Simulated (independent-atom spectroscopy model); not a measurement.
## Microprobe k-ratios of TiGa₂O₅

Material: TiGa₂O₅, density 4.839 g/cm³ (from a DFT-relaxed cell). k-ratios are calculated against notional pure-element standards by Monte Carlo with 8000 tracks; absorption is included, secondary fluorescence is not, and H to Be give no line. Absorption of lines under 1 keV comes from tables that are poor there, so their k-ratios are uncertain by tens of per cent; lines near an edge of the matrix are ill-defined too.

Input settings:

```yaml
task: "epma"
elements: ["Ti", "Ga", "O"]
counts: [1, 2, 5]
density: 4.839   # g/cm^3
beam_energy: 10.0   # keV
take_off_angle: 40   # deg
```

Beam 10 keV at normal incidence, take-off angle 40°.

```csv
line,mass share (%),k-ratio,k / mass fraction,escaping fraction,mean depth (nm)
Ti Kα,17.9,0.169,0.94,0.98,130
Ga Lα,52.2,0.400,0.77,0.71,190
O Kα,29.9,0.178,0.59,0.41,200
```

Run: 0.46 s of CPU time on 1 thread of Intel(R) Xeon(R) Processor @ 2.60GHz (shared host), peak memory 0.87 GiB. The time includes the standards where they had not yet been cached.
